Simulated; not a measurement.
**Question.** Monolayer MoAs4Ge2 (MA2Z4 (prismatic core, outer Z over the empty site)-type, P-6m2 in the vacuum cell, 7 atoms) is relaxed with r²SCAN+D4 in a plane-wave PAW code. What in-plane lattice and thickness result?

**Answer.** a = 3.647 Å; 10.03 Å between the outermost nuclei.

Band gap: 0.59 eV (nearly direct: the direct gap is 0.61 eV). Valence-band maximum: off the standard path, at k = (-0.042, 0.010, 0.000). Conduction-band minimum: at K. Ionisation potential (Kohn–Sham): 5.18 eV. Electron affinity (Kohn–Sham): 4.59 eV. Electron effective mass with spin–orbit coupling, in the valley at K: 0.39 mₑ. Hole effective mass with spin–orbit coupling, in the valley at K: 0.32 mₑ. Gap with spin–orbit coupling: 0.51 eV, now direct, as the valence-band maximum moves to K. Bader charges: As -0.55 to -0.34, Ge +0.47, Mo +0.85 e.

The layer was typed in or built on a layer type; whether it exists free-standing was not checked. Symmetry was held in the r²SCAN+D4 relaxation; its stability against distortions is not shown here. No spin polarisation was allowed. Scalar-relativistic: spin–orbit coupling is off unless named, which matters more the heavier the elements.

Potentials: the later of the program's two PAW sets.
